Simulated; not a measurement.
SiGe in space group R-3m (No. 166; Si on 6c, Ge on 6c) under volume change, r²SCAN (plane waves, PAW), shape and atoms relaxed at each volume.

| V (Å³/atom) | E − E(relaxed) (meV/atom) | P (GPa) | gap on the k-mesh (eV) |
|---|---|---|---|
| 19.412 | [?] | [?] | [?] |
| 20.052 | [?] | [?] | [?] |
| 20.692 | 5.4 | 2.76 | 0.65 |
| 21.332 | 0.0 | 0.00 | 0.65 |
| 21.972 | 4.8 | -2.34 | 0.63 |
| 22.612 | 18.2 | -4.31 | 0.60 |
| 23.251 | 38.8 | -5.98 | 0.56 |

Question: Some entries are withheld; supply them.

Answer: 
- 20.052, E − E(relaxed) (meV/atom): 22.7
- 20.052, P (GPa): 6.01
- 20.052, gap on the k-mesh (eV): 0.64
- 19.412, E − E(relaxed) (meV/atom): 54.1
- 19.412, P (GPa): 9.83
- 19.412, gap on the k-mesh (eV): 0.62

Question: What does a third-order Birch–Murnaghan fit give for V₀, B₀ and B′?

Answer: V₀ = 21.33 Å³/atom, B₀ = 84.3 GPa, B′ = 4.5.

The start of the workflow was typed in or built on a structure type; neither database checked (COD, Materials Project) lists it. Its standing as an ambient phase is unchecked. The cell was relaxed with r²SCAN under the symmetry of its start; whether a distortion lowers the energy is not shown. Scalar-relativistic: spin–orbit coupling is off unless named, which matters more the heavier the elements.

Potentials: the earlier of the program's two PAW sets. The files were generated under PBE; for other functionals the program regenerates the frozen cores, and for LDA and PBEsol the local potential too.
